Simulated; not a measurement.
AgPt in space group R-3m (No. 166; Ag on 3a, Pt on 3b) at seven volumes, LDA in a plane-wave PAW code, shape and atoms relaxed at each. One row is withheld.

```
V (Å³/atom)  P (GPa)
-----------  -------
13.832         26.68
14.288         16.03
14.744          7.24
15.200          0.00
15.656         -5.94
16.112             ?
16.568        -14.77
```

**Question.** Fit the shown pressures and predict the withheld one.

**Answer.** Third-order Birch–Murnaghan: P = (3/2)B₀(x^(7/2) − x^(5/2))[1 + (3/4)(B′ − 4)(x − 1)] with x = (V₀/V)^(2/3). Least squares on the six rows gives V₀ = 15.201 Å³/atom, B₀ = 217.9 GPa, B′ = 5.54. At V = 16.112, x = 0.9619 and P = -10.79 GPa. The run itself gave -10.81 GPa.

The workflow started from a Materials Project entry (that database holds measured and hypothetical structures alike); the Crystallography Open Database copy checked does not list it. With Ag and Pt taken as one species the cell is close to face-centred cubic (Fm-3m), though stretched along the threefold axis, so it may be an ordered model of a mixed-site phase. Its standing as an ambient phase is unchecked. The cell was relaxed with LDA under the symmetry of its start; whether a distortion lowers the energy is not shown. The run is not spin-polarised. Spin–orbit coupling is left out wherever it is not named.

Potentials: the later of the program's two PAW sets.
